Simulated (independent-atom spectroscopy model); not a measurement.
# X-ray reflectivity of Si₃N₄ / Al₂O₃

Simulated: specular X-ray reflectivity by Parratt recursion with Névot-Croce roughness and Henke factors; no beam divergence or background; θ is the grazing angle of incidence, not 2θ. Photon energy 17479.3 eV; layers from the top.

```tsv
layer	density (g/cm³)	thickness (nm)	roughness of its top (nm)
Si₃N₄	2.74	55.5	0.14
Al₂O₃	3.95	substrate	0.96
```

(θ (°), log₁₀ R): (0.060, 0.00), (0.070, 0.00), (0.080, 0.00), (0.090, 0.00), (0.100, -0.01), (0.110, -0.02), (0.120, -0.03), (0.130, -0.05), (0.140, -1.19), (0.150, -1.16), (0.160, -1.25), (0.170, -2.50), (0.180, -1.54), (0.190, -1.81), (0.200, -2.59), (0.210, -1.91), (0.220, -2.10), (0.230, -2.85), (0.240, -2.28), (0.250, -2.30), (0.260, -2.94), (0.270, -2.67), (0.280, -2.49), (0.290, -2.90), (0.300, -3.09), (0.310, -2.73), (0.320, -2.89), (0.330, -3.37), (0.340, -3.04), (0.350, -2.97), (0.360, -3.35), (0.370, -3.40), (0.380, -3.14), (0.390, -3.30), (0.400, -3.65), (0.410, -3.40), (0.420, -3.34), (0.430, -3.64), (0.440, -3.70), (0.450, -3.49), (0.460, -3.61), (0.470, -3.88), (0.480, -3.73), (0.490, -3.66), (0.500, -3.87), (0.510, -3.97), (0.520, -3.81), (0.530, -3.86), (0.540, -4.07), (0.550, -4.01)

The reflectivity stays below one half from 0.14° on. Away from its ends the grid shows 13 minima deeper than 0.02 in log₁₀ R, and log₁₀ R is -4.0 at 0.55°. Above the critical angle this step would barely resolve the fastest fringes.
